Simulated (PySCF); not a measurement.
A molecule has these computed properties:

* **highest occupied level (B3LYP/def2-TZVP, PySCF; gas phase, geometry B3LYP-D3(BJ)/def2-SVP)**: -6.71 eV
* **dipole moment (PBE/def2-TZVP, PySCF; gas phase, geometry B3LYP-D3(BJ)/def2-SVP)**: 2.04 D
* **orbital gap (B3LYP/def2-TZVP, PySCF; gas phase, geometry B3LYP-D3(BJ)/def2-SVP)**: 6.30 eV
* **orbital gap (PBE/def2-TZVP, PySCF; gas phase, geometry B3LYP-D3(BJ)/def2-SVP)**: 4.66 eV
* **mean static polarisability (B3LYP/def2-TZVP, PySCF; gas phase, geometry B3LYP-D3(BJ)/def2-SVP)**: 79.0 bohr³
* **mean static polarisability (PBE/def2-TZVP, PySCF; gas phase, geometry B3LYP-D3(BJ)/def2-SVP)**: 80.9 bohr³
* **highest occupied level (PBE/def2-TZVP, PySCF; gas phase, geometry B3LYP-D3(BJ)/def2-SVP)**: -5.81 eV
* **dipole moment (B3LYP/def2-TZVP, PySCF; gas phase, geometry B3LYP-D3(BJ)/def2-SVP)**: 2.09 D

### Question
Which substance is it?
(A) CH3AlBrF (SMILES [CH3][Al]([F])[Br])
(B) C2H7ClO2Si (SMILES CCO[SiH](O)Cl)
(C) CBr2F2 (SMILES FC(F)(Br)Br)
(D) C4H4BrCl (SMILES ClC1=C(Br)CC1)

### Answer
D, C4H4BrCl (SMILES ClC1=C(Br)CC1). The others differ: CBr2F2 (SMILES FC(F)(Br)Br) has dipole moment 0.24 D (PBE/def2-TZVP, PySCF; gas phase, geometry PBE0-D3(BJ)/def2-SVP) and mean static polarisability 54.1 bohr³ (PBE/def2-TZVP, PySCF; gas phase, geometry PBE0-D3(BJ)/def2-SVP); CH3AlBrF (SMILES [CH3][Al]([F])[Br]) has mean static polarisability 56.9 bohr³ (PBE/def2-TZVP, PySCF) and highest occupied level -7.32 eV (PBE/def2-TZVP, PySCF); C2H7ClO2Si (SMILES CCO[SiH](O)Cl) has orbital gap 6.75 eV (PBE/def2-TZVP, PySCF; gas phase, geometry PBE0-D3(BJ)/def2-SVP) and highest occupied level -6.96 eV (PBE/def2-TZVP, PySCF; gas phase, geometry PBE0-D3(BJ)/def2-SVP).
